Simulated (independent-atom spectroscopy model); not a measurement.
# SmMg₂Bi₂: microprobe k-ratios

Material: SmMg₂Bi₂, density 6.736 g/cm³ (from a DFT-relaxed cell). Simulated microprobe data: single-scattering Monte Carlo (8000 tracks, Dirac elastic cross sections, Joy-Luo stopping), k-ratios against notional pure-element standards, absorption on the way out, no fluorescence or Coster-Kronig feeding. H to Be give no line.

Beam 15 keV at normal incidence, take-off angle 40°.

```
 line  mass share (%)  k-ratio  k / mass fraction  escaping fraction  mean depth (nm)
Sm Lα            24.4    0.236               0.97               0.91              210
Mg Kα             7.9   0.0514               0.65               0.41              280
Bi Mα            67.7    0.599               0.88               0.74              260
```

Run: 0.66 s of CPU time on 1 thread of Intel(R) Xeon(R) Processor @ 2.60GHz (shared host), peak memory 0.87 GiB. The time includes the standards where they had not yet been cached.
